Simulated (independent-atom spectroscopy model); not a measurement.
Calculated thin-foil intensities (RBEB ionisation, xraylib yields and rates) for an ideal detector. Only a fixed set of main lines is modelled (Kα, Kβ; from Sc Lℓ, Lη, Lα, Lβ1-4,6,15, Lγ1-3; from Gd Mα and Mβ, which are rough), and Siegbahn partners within 80 eV are merged at their weighted mean. Lines under 0.5 % are left out. Conditions: 100 keV beam, spectrum up to 20 keV.

Problem. Which composition gives this spectrum?

```csv
energy (keV),relative intensity
0.525,100.0
1.773,51.6
1.834,16.3
2.634,1.2
2.984,31.0
3.151,11.8
3.223,2.9
3.348,2.8
3.520,1.1
3.690,60.5
3.747,0.52
4.013,7.6
7.387,1.2
8.391,26.3
9.525,1.7
9.672,11.6
9.819,2.2
9.960,4.7
11.285,2.2
11.646,0.99
```

In this model the signal per atom, relative to the largest, is 0.323 for the peak at 0.525, 1.00 for the peak at 1.773, 0.601 for the peak at 2.984, 0.586 for the peak at 3.690.

A. Ca₂Ag₂W₃O₆
B. Ca₂Ag₂W₃O₇
C. Ca₂Ag₂W₃O₁₂
D. Ca₂AgWO₆

Solution. D. Assignments: 0.525 O Kα1,2, 1.773 W Mα1,2, 1.834 W Mβ, 2.634 Ag Lℓ, 2.984 Ag Lα1,2, 3.151 Ag Lβ1, 3.223 Ag Lβ3,4, 3.348 Ag Lβ2,15, 3.520 Ag Lγ1, 3.690 Ca Kα1,2, 3.747 Ag Lγ2,3, 4.013 Ca Kβ1,3, 7.387 W Lℓ, 8.391 W Lα1,2, 9.525 W Lβ4, 9.672 W Lβ1, 9.819 W Lβ3, 9.960 W Lβ2,15, 11.285 W Lγ1, 11.646 W Lγ2,3. Intensity over signal per atom gives O 100.0/0.323 ≈ 310, W 51.6/1.00 ≈ 52, Ag 31.0/0.601 ≈ 52, Ca 60.5/0.586 ≈ 100, in the ratio 6 : 1 : 1 : 2.
